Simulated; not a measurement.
### Question
Monolayer Ta$_{2}$H$_{2}$NO$_{2}$ (M2XT2 MXene (fcc sites)-type, P-3m1 in the vacuum cell, 7 atoms) is relaxed with the unnamed program at the r²SCAN+D4 level (PAW). What in-plane lattice and thickness result?

### Answer
a = 2.895 Å; 7.71 Å between the outermost nuclei.

Electronic character: metallic. Work function: 2.41 eV. Gap with spin–orbit coupling: none. Bader charges: H +0.50, O -1.31, Ta +1.70, N -1.77 e.

The layer was typed in or built on a layer type; whether it exists free-standing was not checked. The r²SCAN+D4 relaxation kept the symmetry of its start; its stability against distortions is not shown here. The workflow began spin-polarised and lost its moments. Spin–orbit coupling is left out wherever it is not named.

Potentials: the later of the program's two PAW sets.
